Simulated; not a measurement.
NiO (nearly rock salt, R-3m) at seven volumes, PBE in a plane-wave PAW code, shape and atoms relaxed at each. One row is withheld.

```
V (Å³/atom)  P (GPa)
-----------  -------
8.387          22.49
8.663          13.71
8.940           6.29
9.216           0.00
9.493              ?
9.769          -9.84
10.046        -13.65
```

Task: Fit the shown pressures and predict the withheld one.

Result: P = (3/2)B₀(x^(7/2) − x^(5/2))[1 + (3/4)(B′ − 4)(x − 1)] with x = (V₀/V)^(2/3). Least squares on the six rows gives V₀ = 9.216 Å³/atom, B₀ = 193 GPa, B′ = 4.53. At V = 9.493, x = 0.9805 and P = -5.34 GPa. The run itself gave -5.33 GPa.

The cell lies within 0.08 Å of space group Fm-3m (rock salt), so the lower symmetry may be a remainder of the relaxation or due to the spin order. Symmetry was held in the PBE relaxation, as lowered by the spin order. Spin order of the final state: antiferromagnetic, chosen from 5 collinear starts compared on coarse meshes (ties went to the first, and starts can fall back to one state), not a proven ground state. Textbook magnetic order: antiferromagnetic. No Hubbard U is applied.

Potentials: the earlier of the program's two PAW sets.
